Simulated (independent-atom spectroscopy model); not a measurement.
Calculated thin-foil intensities (RBEB ionisation, xraylib yields and rates) for an ideal detector. Only a fixed set of main lines is modelled (Kα, Kβ; from Sc Lℓ, Lη, Lα, Lβ1-4,6,15, Lγ1-3; from Gd Mα and Mβ, which are rough), and Siegbahn partners within 80 eV are merged at their weighted mean. Lines under 0.5 % are left out. Conditions: 200 keV beam, spectrum up to 40 keV.

Q: Every element of the compound shows at least one peak. Which elements are present, and in what ratio?

```
energy (keV)  relative intensity
       0.525                50.5
       0.615                 7.8
       0.628                 2.1
       0.704                73.5
       0.718                21.0
       0.792                 4.2
       1.120                 4.5
       1.155                 1.7
       1.282                96.9
       1.317                41.0
       1.384                 5.7
       4.121                 3.6
       4.529                 1.1
       4.649                91.8
       5.042                40.7
       5.062                 6.2
       5.143                 9.6
       5.212                0.81
       5.384                15.0
       5.792                 6.8
       6.069                 3.7
       6.400               100.0
       7.058                13.4
      10.532                79.4
      11.724                11.6
      33.034                 6.2
      33.442                11.3
      37.720                 1.1
      37.801                 2.2
      38.728                0.73
```

In this model the signal per atom, relative to the largest, is 0.505 for the peak at 0.525, 1.00 for the peak at 6.400, 0.969 for the peak at 1.282, 0.918 for the peak at 4.649.

A: LaFeAsO. Assignments: 0.525 O Kα1,2, 0.615 Fe Lℓ, 0.628 Fe Lη, 0.704 Fe Lα1,2, 0.718 Fe Lβ1, 0.792 Fe Lβ3,4, 1.120 As Lℓ, 1.155 As Lη, 1.282 As Lα1,2, 1.317 As Lβ1, 1.384 As Lβ3,4, 4.121 La Lℓ, 4.529 La Lη, 4.649 La Lα1,2, 5.042 La Lβ1, 5.062 La Lβ4, 5.143 La Lβ3, 5.212 La Lβ6, 5.384 La Lβ2,15, 5.792 La Lγ1, 6.069 La Lγ2,3, 6.400 Fe Kα1,2, 7.058 Fe Kβ1,3, 10.532 As Kα1,2, 11.724 As Kβ1,3, 33.034 La Kα2, 33.442 La Kα1, 37.720 La Kβ3, 37.801 La Kβ1, 38.728 La Kβ2. Intensity over signal per atom gives O 50.5/0.505 ≈ 100, Fe 100.0/1.00 ≈ 100, As 96.9/0.969 ≈ 100, La 91.8/0.918 ≈ 100, in the ratio 1 : 1 : 1 : 1.
